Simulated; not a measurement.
# TiGe₂: computed property card

TiGe₂:
```xyz
3
Lattice="4.5825 0.0000 0.0000 -2.2912 3.9685 0.0000 0.0000 0.0000 2.6366" Properties=species:S:1:pos:R:3 pbc="T T T"
Ti     0.0000     0.0000     0.0000
Ge     0.0000     2.6457     1.3183
Ge     2.2912     1.3228     1.3183
```

Space group P6/mmm (No. 191); conventional cell a = b = 4.5825 Å, c = 2.6366 Å, α = β = 90.00°, γ = 120.00°.

Method: plane-wave PAW PBE+D3(BJ). The cell and atoms are relaxed at this level. Other levels are named where they apply.

### Cell and energy

```yaml
volume_per_atom: 15.98 Å³
density: 6.69 g/cm³
Formation energy from the elements (no fitted shifts): -0.16 eV/atom
```

### Electronic structure

```yaml
electronic_character: metallic (no gap)
Density of states at the Fermi level: 0.61 states/eV per atom (mean over ±0.08 eV)
Gap with spin–orbit coupling: none (metallic)
```

A made-up cell: these elements were put on the sites of a structure type; neither database checked (COD, Materials Project) lists it. COD files the formula under space group No. 70, so this cell is another polymorph or a model. Whether it is the stable phase at ambient conditions was not checked. Symmetry was held in the PBE+D3(BJ) relaxation; whether a distortion lowers the energy is not shown. No spin polarisation was allowed. The references are the lowest solids computed at this level, not always the standard phases. Spin–orbit coupling is left out wherever it is not named.

Potentials: the earlier of the program's two PAW sets.
